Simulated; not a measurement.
Values for one crystal, relaxed and computed with DFT-PBEsol with PAW potentials; other levels are named.

```yaml
volume_per_atom: 15.96 Å³
band_gap: 3.77 eV (indirect)
Young's modulus: 117 GPa
Poisson's ratio: 0.34
conduction_band_minimum: at K (2 equivalent valleys)
hill_bulk_and_shear_moduli: 124 and 43.6 GPa
HSE06 gap on the PBEsol cell: 5.29 eV
```

Q: Which of these materials gives this?
(A) La2O3, La2O3 or Ni2Al3 type
(B) MgSe, zinc blende
(C) CsSnI3, Pnma (Cs on 4c, Sn on 4a, I on 4c, I on 8d)
(D) CuCl, wurtzite

A: A, La2O3, La2O3 or Ni2Al3 type

Space group P-3m1 (La2O3 or Ni2Al3 type). Symmetry was held in the PBEsol relaxation. Spin–orbit coupling is left out wherever it is not named.

Potentials: the later of the program's two PAW sets.
